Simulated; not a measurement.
Ce3Bi4Pd3 in space group I-43d (No. 220; Ce on 12a, Bi on 16c, Pd on 12b), plane-wave PAW PBEsol, all energies at zero smearing, with the estimated change up to a 700 eV cutoff added, with one set of potentials and settings (totals compare only within such a set). Cell of 20 atoms (6 Ce, 8 Bi, 6 Pd): -178300.838 eV.

| element | reference phase | E (eV/atom) |
|---|---|---|
| Ce | Fm-3m, 1 atoms in the cell | -6484.8501 |
| Bi | R-3m, 2 atoms in the cell | -12242.0039 |
| Pd | Fm-3m, 1 atoms in the cell | -6906.6520 |

Formation energy per atom, worked out: (-178300.838 − 6×(-6484.8501) − 8×(-12242.0039) − 6×(-6906.6520))/20 = -0.790 eV/atom (-76 kJ per mol of atoms), at 0 K, without zero-point energy or fitted corrections.

The workflow started from a Materials Project entry (that database holds measured and hypothetical structures alike); the Crystallography Open Database copy checked does not list it. Its standing as an ambient phase is unchecked. The PBEsol relaxation kept the symmetry of its start; of distortions, only those at the zone centre were tested. No spin polarisation was allowed. The 4f shell is in the valence. No Hubbard U is applied. The references are the lowest solids computed at this level, not always the standard phases. Spin–orbit coupling is left out wherever it is not named.

Potentials: the later of the program's two PAW sets.
